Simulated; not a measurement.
Input:

Input:
```yaml
crystal:
  lattice:
    - [0.0, 2.5888438702, 2.5888438702]
    - [2.5888438702, 0.0, 2.5888438702]
    - [2.5888438702, 2.5888438702, 0.0]
  atoms:
    - { symbol: Be, position: [0.0, 0.0, 0.0] }
    - { symbol: Se, position: [0.25, 0.25, 0.25] }
kpoints:
  mp_grid: { grid: [9, 9, 9] }
basis: { xc_grid: 2 }
hamiltonian:
  xc: pbe
  pseudopotentials: { paw: { folder: ./paw }, kind: paw }
scf:
  occupations: { method: gaussian, width: 0.01 }
relax:
  f_tol: 0.01
  max_steps: 60
  cell: { stress_tol: 0.015 }
output: { eigenvalues: true }
```

Output (shortened):

```
Pseudopotential: Be, paw, valence charge 2
Pseudopotential: Se, paw, valence charge 16
Functional definition: PBE
Crystal: 2 atoms, lattice volume = 34.701 Å³
Basis set: ecut = 420 eV, 645 PW (Γ), exchange–correlation on 50×50×50 points (8 copies of the dense FFT grid, shifted against one another)
Bands: 13, of which v1, the nominal top of the filled ones, is band 9 counted from 1 (8 counted from 0)
Symmetry: 24 space group operations
Space group: F-43m (ITA 216), of the structure as read, at distance tolerance 3.3e-5 Å
k-points: 35 of 729 (time reversal used)
SCF iter   1: F=—  HF=-5563.543499 eV  |F-HF|=—  |Δ(HF+E_count)|=         —  Δρ=3.67e-2  dr2=4.30e-1  ethr=3.10e-3  ⟨swp⟩=6.2  Hψ=2740  notcnv=0
preconditioner: auto → none
SCF iter   2: F=—  HF=-5563.453008 eV  |F-HF|=—  |Δ(HF+E_count)|=   9.05e-2  Δρ=1.62e-2  dr2=6.85e-2  ethr=2.39e-3  ⟨swp⟩=2.0  Hψ=873  notcnv=0
SCF iter   3: F=—  HF=-5563.447135 eV  |F-HF|=—  |Δ(HF+E_count)|=   5.87e-3  Δρ=2.06e-3  dr2=1.28e-3  ethr=3.81e-4  ⟨swp⟩=2.9  Hψ=729  notcnv=0
SCF iter   4: F=—  HF=-5563.446992 eV  |F-HF|=—  |Δ(HF+E_count)|=   1.43e-4  Δρ=9.19e-4  dr2=1.62e-4  ethr=7.11e-6  ⟨swp⟩=2.0  Hψ=913  notcnv=0
SCF iter   5: F=—  HF=-5563.447000 eV  |F-HF|=—  |Δ(HF+E_count)|=   7.76e-6  Δρ=1.86e-4  dr2=6.42e-6  ethr=9.01e-7  ⟨swp⟩=3.0  Hψ=905  notcnv=0
SCF iter   6: F=—  HF=-5563.447023 eV  |F-HF|=—  |Δ(HF+E_count)|=   2.29e-5  Δρ=2.30e-5  dr2=1.31e-7  ethr=3.57e-8  ⟨swp⟩=2.0  Hψ=751  notcnv=0
SCF iter   7: F=-5563.447023 eV  HF=-5563.447023 eV  |F-HF|=4.60e-9  |Δ(HF+E_count)|=   1.58e-7  Δρ=3.70e-6  dr2=3.54e-9  ethr=5.56e-10  ⟨swp⟩=5.0  Hψ=2174  notcnv=0
SCF 1 converged in 7 iterations: F = -5563.447023 eV  dr2 = 3.54e-9
relax step   1: F+E_penalty+E_count = -5563.44702297 eV  Δ(F+E_penalty+E_count) = +0.000e0 eV  max|allowed force component| = 1.336e-16 eV/Å  Δτ_max = 0.0000 Å  P = -0.001 GPa  Ω = 34.701 Å³  (7 SCF iters, dr2 threshold 1.00e-7 eV, accepted)
Crystal: 2 atoms, lattice volume = 34.701 Å³
iter 1 solved again at ethr=7.87e-7 eV; its pass at ethr=3.10e-3 eV (dr2=1.42e-4 eV) is discarded
SCF iter   1: F=—  HF=-5563.447003 eV  |F-HF|=—  |Δ(HF+E_count)|=         —  Δρ=4.97e-6  dr2=7.37e-9  ethr=7.87e-7  ⟨swp⟩=2.1  Hψ=3857  notcnv=0
preconditioner: auto → none
SCF iter   2: F=—  HF=-5563.447023 eV  |F-HF|=—  |Δ(HF+E_count)|=   2.01e-5  Δρ=2.34e-6  dr2=1.53e-9  ethr=4.09e-11  ⟨swp⟩=2.5  Hψ=806  notcnv=0
SCF iter   3: F=—  HF=-5563.447023 eV  |F-HF|=—  |Δ(HF+E_count)|=  8.90e-10  Δρ=1.26e-6  dr2=3.53e-10  ethr=8.52e-12  ⟨swp⟩=2.4  Hψ=564  notcnv=0
SCF iter   4: F=—  HF=-5563.447023 eV  |F-HF|=—  |Δ(HF+E_count)|=  9.21e-10  Δρ=2.81e-7  dr2=2.38e-11  ethr=1.96e-12  ⟨swp⟩=2.0  Hψ=595  notcnv=0
SCF iter   5: F=—  HF=-5563.447023 eV  |F-HF|=—  |Δ(HF+E_count)|=  1.82e-12  Δρ=1.61e-7  dr2=9.07e-12  ethr=1.00e-12  ⟨swp⟩=1.9  Hψ=623  notcnv=0
SCF iter   6: F=-5563.447023 eV  HF=-5563.447023 eV  |F-HF|=9.09e-13  |Δ(HF+E_count)|=  2.73e-12  Δρ=6.79e-8  dr2=1.28e-12  ethr=1.00e-12  ⟨swp⟩=3.7  Hψ=1710  notcnv=0
SCF 2 converged in 6 iterations: F = -5563.447023 eV  dr2 = 1.28e-12
relax step   2: F+E_penalty+E_count = -5563.44702297 eV  Δ(F+E_penalty+E_count) = -1.309e-9 eV  max|allowed force component| = 1.336e-16 eV/Å  Δτ_max = 0.0000 Å  P = -0.002 GPa  Ω = 34.701 Å³  stress off target by 1.51e-3 GPa  SCF on the basis re-selected at …
basis re-selected at this cell: Δ(F+E_penalty+E_count) = -1.309e-9 eV, ΔP =  0.000 GPa vs the last step
the relaxation is at rest under the 24 symmetry operations that the run kept from its start: a minimum is not shown …
SCF converged after 6 iterations
Stability not checked: this state was not tested for a lower state beside it, because too few of the mixer's solves of this state at the end of the SCF gave a …
Free energy (F): -5563.447023 eV
Harris-Foulkes:  -5563.447023 eV  (|F-HF|=9.09e-13)
Internal energy: -5563.447023 eV  (E = F + TS)
E sigma→0 (E₀):  -5563.447023 eV
Fermi energy:    7.803788 eV
--- Per-component energies (eV) ---
  E_band       = -392.471068
  E_kinetic    = 131.191051
  E_local      = -2768.556218  (includes V_loc(G=0)·N_el)
  E_nonlocal   = -350.940363
  E_hartree    = 1448.147946
  E_xc         = -105.519233
  E_vxc        = -111.133190  (∫ρ·V_xc dr)
  E_paw        = -2188.779291  (= ΣΔE_a)
  E_vpaw       = -189.327911  (= ΣTr[D̂ρ^β])
  E_aug_tail   = -0.000303  (compensation charges beyond the density's cutoff)
  E_ewald      = -1728.990612
  E_smearing   =  0.000000  (= −TS)
  E_closure    = 0.000000  (closes the sum)
  Σ components = -5563.447023   (vs F -5563.447023, Δ=0.00e0)
  [band-id]    e_kinetic+e_local+e_nonlocal+2·e_hartree+e_vxc+e_vpaw+e_augmentation_tail = -392.471042   (vs E_band -392.471068, Δ=2.60e-5)
--- Forces (eV/Å), atoms counted from 1 ---
  atom   1  Be     0.00000000     0.00000000     0.00000000
  atom   2  Se     0.00000000     0.00000000     0.00000000
  max |Σ_I F_I| component: 2.51e-16 eV/Å
--- Stress (GPa, compression-positive) ---
       -0.001507       0.000000       0.000000
        0.000000      -0.001507       0.000000
        0.000000       0.000000      -0.001507
  P = ⅓ Tr σ = -0.0015 GPa (-0.015 kbar)
--- Band table (eV; the first three rows and the last of 35) ---
  k-point 0: bands = ["-40.2312", "-40.2312", "-40.2312", "-40.2257", "-40.2257", "-7.2459", "6.4283", "6.4283", "6.4283", "10.6511", "11.4537", "11.4537", "11.4537"]
  k-point 1: bands = ["-40.2312", "-40.2312", "-40.2312", "-40.2257", "-40.2257", "-7.1279", "5.3606", "6.2634", "6.2634", "10.9227", "11.7299", "11.7299", "12.2692"]
  k-point 2: bands = ["-40.2310", "-40.2309", "-40.2309", "-40.2256", "-40.2256", "-6.7998", "3.5350", "5.9120", "5.9120", "10.8809", "12.2389", "12.2389", "14.1720"]
  k-point 34: bands = ["-40.2308", "-40.2305", "-40.2298", "-40.2258", "-40.2253", "-5.5201", "1.9965", "2.7674", "3.5151", "12.2470", "13.1773", "13.6776", "15.3587"]
--- Relaxed structure (1 steps of the walk, 1 accepted, 1 SCFs on fresh bases) ---
  F+E_penalty+E_count = -5563.44702297 eV   max|allowed force component| = 1.336e-16 eV/Å   (the final SCF, on the basis selected at the relaxed cell)
  cell:  # Å, volume = 34.7014 Å³
    - [0.0, 2.5888438702, 2.5888438702]
    - [2.5888438702, 0.0, 2.5888438702]
    - [2.5888438702, 2.5888438702, 0.0]
  atoms:
    - { symbol: Be, position: [0.0, 0.0, 0.0] }
    - { symbol: Se, position: [0.25, 0.25, 0.25] }
```

Cost: roughly 4 core-seconds on shared cores.

Symmetry was held in the PBE relaxation. Spin–orbit coupling is left out wherever it is not named.

Potentials: the earlier of the program's two PAW sets.

The program is a plane-wave DFT code.
